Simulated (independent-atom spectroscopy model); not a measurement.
X-ray reflectivity of Zr / MgO

Simulated: specular X-ray reflectivity by Parratt recursion with Névot-Croce roughness and Henke factors; no beam divergence or background; θ is the grazing angle of incidence, not 2θ. Photon energy 8047.8 eV; layers from the top.

```csv
layer,density (g/cm³),thickness (nm),roughness of its top (nm)
Zr,5.8,3.28,0.81
MgO,3.58,substrate,0.57
```

```
θ (°)  log₁₀ R
  0.1    -0.02
 0.15    -0.02
  0.2    -0.04
 0.25    -0.06
  0.3    -0.66
 0.35    -1.07
  0.4    -1.34
 0.45    -1.56
  0.5    -1.75
 0.55    -1.92
  0.6    -2.09
 0.65    -2.25
  0.7    -2.42
 0.75    -2.58
  0.8    -2.74
 0.85    -2.91
  0.9    -3.09
 0.95    -3.27
    1    -3.47
 1.05    -3.67
  1.1    -3.89
 1.15    -4.12
  1.2    -4.38
 1.25    -4.65
  1.3    -4.96
 1.35    -5.27
  1.4    -5.54
 1.45    -5.68
  1.5    -5.69
 1.55    -5.63
  1.6    -5.59
 1.65    -5.56
  1.7    -5.57
 1.75    -5.59
  1.8    -5.64
 1.85    -5.70
  1.9    -5.78
 1.95    -5.87
    2    -5.98
 2.05    -6.09
```

The reflectivity stays below one half from 0.3° on. Away from its ends the grid shows 1 minimum deeper than 0.02 in log₁₀ R, and log₁₀ R is -6.1 at 2.05°.
